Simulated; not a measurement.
Unnamed-code input:

Unnamed-code input:
```yaml
crystal:
  lattice:
    - [1.4393342872, -5.4405581872, 0.0]
    - [1.4393342872, 5.4405581872, 0.0]
    - [0.0, 0.0, 2.8766561797]
  atoms:
    - { symbol: Al, position: [0.0, 0.0, 0.0] }
    - { symbol: Cr, position: [0.6479288273, 0.3520711727, 0.5] }
    - { symbol: Cr, position: [0.3520711727, 0.6479288273, 0.5] }
    - { symbol: B, position: [0.7944992102, 0.2055007898, 0.0] }
    - { symbol: B, position: [0.2055007898, 0.7944992102, 0.0] }
kpoints:
  mp_grid: { grid: [15, 15, 14] }
  band_path:
    path:
      - [[0.0, 0.0, 0.0], [-0.5, 0.5, 0.0], [-0.2674975173, 0.7325024827, 0.0]]  # Γ-Y-C_0
      - [[0.2674975173, 0.2674975173, 0.0], [0.0, 0.0, 0.0], [0.0, 0.0, 0.5], [0.2674975173, 0.2674975173, 0.5]]  # Σ_0-Γ-Z-A_0
      - [[-0.2674975173, 0.7325024827, 0.5], [-0.5, 0.5, 0.5], [-0.5, 0.5, 0.0]]  # E_0-T-Y
      - [[0.0, 0.0, 0.0], [0.0, 0.5, 0.0], [0.0, 0.5, 0.5], [0.0, 0.0, 0.5], [-0.5, 0.5, 0.5]]  # Γ-S-R-Z-T
    npoints: 10
basis: { xc_grid: 2 }
hamiltonian:
  xc: lda
  pseudopotentials: { kind: paw }
scf:
  n_extra_bands: 10
  convergence: { dr2_threshold: 0.0000000001 }
  occupations: { method: gaussian, width: 0.05 }
checkpoint: { write: metal.run }
output:
  forces: true
  stress: true
  eigenvalues: true
  cutoff_correction: 700 eV
  dos:
    e_range: [-15.0, 12.0]
    de: 0.05
    nscf_kmesh: { grid: [22, 22, 22] }
    projected: { site_lists: { cell: [Al, B, Cr] } }
```

Output (shortened):

```
Pseudopotentials: kind: paw
Pseudopotential: Al, paw, valence charge 3
Pseudopotential: Cr, paw, valence charge 14
Pseudopotential: B, paw, valence charge 3
Functional definition: SPW92
Crystal: 5 atoms, lattice volume = 45.053 Å³
Basis set: ecut = 420 eV, 899 PW (Γ), exchange–correlation on 80×80×40 points (8 copies of the dense FFT grid, shifted against one another)
Bands: 29, of which v1, the nominal top of the filled ones, is band 19 counted from 1 (18 counted from 0)
Symmetry: 8 space group operations
Space group: Cmmm (ITA 65), of the structure as read, at distance tolerance 3.6e-5 Å
k-points: 512 of 3150
PAW frozen core: Al, regenerated for the run's functional, and the local potential with it
PAW frozen core: Cr, regenerated for the run's functional, and the local potential with it
PAW frozen core: B, regenerated for the run's functional, and the local potential with it
Initial wavefunctions: pseudopotential atomic-orbital guess
Eigensolver: davidson
Functional: x = slater, c = lda
SCF iter   1: F=—  HF=-7461.149016 eV  |F-HF|=—  |Δ(HF+E_count)|=         —  Δρ=9.42e-3  dr2=1.77e-2  ethr=1.77e-3  ⟨swp⟩=5.7  Hψ=61801  notcnv=0  defer=336
all-band conjugate gradients solve this SCF's bands
preconditioner: auto → Kerker (q_TF=auto, 2.640 Å⁻¹)
SCF iter   2: F=—  HF=-7461.144043 eV  |F-HF|=—  |Δ(HF+E_count)|=   4.97e-3  Δρ=4.81e-3  dr2=6.38e-3  ethr=4.77e-5  ⟨swp⟩=2.2  Hψ=24091  notcnv=0  defer=1208
SCF iter   3: F=—  HF=-7461.142303 eV  |F-HF|=—  |Δ(HF+E_count)|=   1.74e-3  Δρ=1.17e-3  dr2=7.08e-4  ethr=1.72e-5  ⟨swp⟩=1.4  Hψ=14861  notcnv=0  defer=1208
SCF iter   4: F=—  HF=-7461.142139 eV  |F-HF|=—  |Δ(HF+E_count)|=   1.64e-4  Δρ=2.48e-4  dr2=3.16e-5  ethr=1.91e-6  ⟨swp⟩=2.4  Hψ=17604  notcnv=0  defer=1208
SCF iter   5: F=—  HF=-7461.142131 eV  |F-HF|=—  |Δ(HF+E_count)|=   7.64e-6  Δρ=5.21e-5  dr2=8.98e-7  ethr=8.55e-8  ⟨swp⟩=2.2  Hψ=16139  notcnv=0  defer=1208
SCF iter   6: F=—  HF=-7461.142112 eV  |F-HF|=—  |Δ(HF+E_count)|=   1.90e-5  Δρ=1.54e-5  dr2=1.35e-7  ethr=2.43e-9  ⟨swp⟩=2.6  Hψ=20092  notcnv=0  defer=1208
SCF iter   7: F=—  HF=-7461.142112 eV  |F-HF|=—  |Δ(HF+E_count)|=   5.40e-8  Δρ=3.04e-6  dr2=7.57e-9  ethr=3.65e-10  ⟨swp⟩=2.2  Hψ=16764  notcnv=0  defer=1208
SCF iter   8: F=—  HF=-7461.142112 eV  |F-HF|=—  |Δ(HF+E_count)|=   2.62e-9  Δρ=1.22e-6  dr2=1.07e-9  ethr=2.05e-11  ⟨swp⟩=2.3  Hψ=17803  notcnv=0  defer=1208
SCF iter   9: F=-7461.142112 eV  HF=-7461.142112 eV  |F-HF|=2.73e-11  |Δ(HF+E_count)|=  2.77e-10  Δρ=2.81e-7  dr2=2.53e-11  ethr=1.00e-12  ⟨swp⟩=7.0  Hψ=63216  notcnv=0
SCF 1 converged in 9 iterations: F = -7461.142112 eV  dr2 = 2.53e-11
NSCF: frozen V_eff on 114 k-points
NSCF: frozen V_eff on 1596 k-points
SCF converged after 9 iterations
Free energy (F): -7461.142112 eV
Harris-Foulkes:  -7461.142112 eV  (|F-HF|=2.73e-11)
Internal energy: -7461.139366 eV  (E = F + TS)
E sigma→0 (E₀):  -7461.140739 eV
Entropy (-TS):   -0.002746 eV (-0.549 meV/atom)
Estimated correction to a cutoff of 700 eV: -0.008072 eV
Fermi energy:    15.913770 eV
--- Per-component energies (eV) ---
  E_band       = -293.520147
  E_kinetic    = 825.043794
  E_local      = -3391.503270  (includes V_loc(G=0)·N_el)
  E_nonlocal   = 202.148430
  E_hartree    = 1517.841359
  E_xc         = -388.152049
  E_vxc        = -470.921093  (∫ρ·V_xc dr)
  E_paw        = -2872.608915  (= ΣΔE_a)
  E_vpaw       = -493.971371  (= ΣTr[D̂ρ^β])
  E_aug_tail   = 0.000618  (compensation charges beyond the density's cutoff)
  E_ewald      = -3354.786968
  E_core_change = 0.877635  (= ΣΔE_core)
  E_smearing   = -0.002746  (= −TS)
  E_closure    =  0.000000  (closes the sum)
  Σ components = -7461.142112   (vs F -7461.142112, Δ=0.00e0)
  [band-id]    e_kinetic+e_local+e_nonlocal+2·e_hartree+e_vxc+e_vpaw+e_augmentation_tail = -293.520173   (vs E_band -293.520147, Δ=-2.65e-5)
--- Forces (eV/Å), atoms counted from 1 ---
  atom   1  Al     0.00000000     0.00000000     0.00000000
  atom   2  Cr     0.00000000    -0.00002891     0.00000000
  atom   3  Cr     0.00000000     0.00002891     0.00000000
  atom   4  B      0.00000000     0.00145544     0.00000000
  atom   5  B      0.00000000    -0.00145544     0.00000000
  max |Σ_I F_I| component: 0.00e0 eV/Å
--- Stress (GPa, compression-positive) ---
        0.015967       0.000000       0.000000
        0.000000      -0.007657       0.000000
        0.000000       0.000000      -0.007084
  P = ⅓ Tr σ = 0.0004 GPa (0.004 kbar)
  The stress holds the Pulay correction. Without it, at fixed plane waves, as pw.x and ABINIT print it: P = -0.1991 GPa
  The stress includes an estimate of the error left by incomplete SCF convergence (largest component 0.0001 GPa).
--- Band table (eV; the first three rows and the last of 512) ---
  k-point 0: bands = ["-54.8551", "-54.8078", "-26.6990", "-26.5825", "-26.5336", "-26.5293", "-26.4465", "-26.4088", "2.7863", "7.5524", "8.1695", "12.5335", "12.8391", "13.1429", "13.1802", "13.4220", "16.2197", "16.5281", "16.5713", "16.5965", "16.9333", "17.3810", "18.3874", "21.1122", "22.0326", "22.2824", "23.3113", "24.3966", "25.5262"]
  k-point 1: bands = ["-54.8542", "-54.8070", "-26.6977", "-26.5921", "-26.5425", "-26.5282", "-26.4457", "-26.4080", "2.8664", "7.6442", "8.1798", "12.4942", "12.5512", "13.1573", "13.2966", "13.5605", "16.0051", "16.4018", "16.4258", "16.5762", "17.0096", "17.6926", "18.2134", "21.0639", "21.8000", "22.5016", "23.5223", "24.0301", "25.5220"]
  k-point 2: bands = ["-54.8518", "-54.8047", "-26.6943", "-26.6189", "-26.5675", "-26.5252", "-26.4432", "-26.4057", "3.1005", "7.9140", "8.2073", "12.0557", "12.3767", "13.1802", "13.3744", "13.8677", "15.6861", "16.0705", "16.0878", "16.6108", "17.0925", "17.8111", "18.2896", "20.9117", "21.2973", "23.0882", "23.2451", "23.9936", "25.5034"]
  k-point 511: bands = ["-54.8361", "-54.7928", "-26.7721", "-26.7157", "-26.6487", "-26.5094", "-26.4270", "-26.4169", "5.0760", "8.7638", "8.8153", "10.7526", "11.5721", "12.2940", "12.9025", "13.8607", "14.7562", "15.1903", "15.4354", "17.0591", "17.2591", "17.7480", "19.7664", "19.9496", "20.0638", "21.9156", "23.6599", "24.8661", "27.4167"]
  band table: 29 of 29 bands, residual norms ≤ 1.0e-3 eV
```

Cost: about 2.9 core-minutes (a rough figure) on shared cores.

The first step of the workflow began from a Materials Project structure, measured or hypothetical; the Crystallography Open Database files this formula in space group No. 65, but the cells were not matched. Whether it is the stable phase at ambient conditions was not checked. Symmetry was held in the LDA relaxation; whether a distortion lowers the energy is not shown. No spin polarisation was allowed.

Potentials: the later of the program's two PAW sets.

The unnamed code is a plane-wave DFT program.
